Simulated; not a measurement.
SiCO₄ in space group I-4 (No. 82; Si on 2a, C on 2c, O on 8g) under volume change, DFT-PBEsol with PAW potentials, shape and atoms relaxed at each volume.

```csv
V (Å³/atom),E − E(relaxed) (meV/atom),P (GPa),gap on the k-mesh (eV)
9.523,[?],[?],[?]
9.837,[?],[?],[?]
10.151,1.9,1.99,7.09
10.465,0.0,-0.02,6.97
10.779,1.8,-1.81,6.87
11.093,6.9,-3.41,6.77
11.407,15.0,-4.88,6.68
```

**Question.** Complete the blanks.

**Answer.** 
- 9.523, E − E(relaxed) (meV/atom): 18.9
- 9.523, P (GPa): 6.89
- 9.523, gap on the k-mesh (eV): 7.33
- 9.837, E − E(relaxed) (meV/atom): 8.0
- 9.837, P (GPa): 4.29
- 9.837, gap on the k-mesh (eV): 7.20

**Question.** What does a third-order Birch–Murnaghan fit give for V₀, B₀ and B′?

**Answer.** V₀ = 10.46 Å³/atom, B₀ = 63.9 GPa, B′ = 2.9.

**Question.** How does the gap respond to pressure near equilibrium?

**Answer.** dE_g/d ln V ≈ -3.6 eV, so dE_g/dP = −(dE_g/d ln V)/B₀ ≈ 56 meV/GPa (for the gap sampled on this mesh).

The start of the workflow was typed in or built on a structure type; neither database checked (COD, Materials Project) lists it. Its standing as an ambient phase is unchecked. The PBEsol relaxation kept the symmetry of its start; whether a distortion lowers the energy is not shown.

Potentials: the later of the program's two PAW sets.
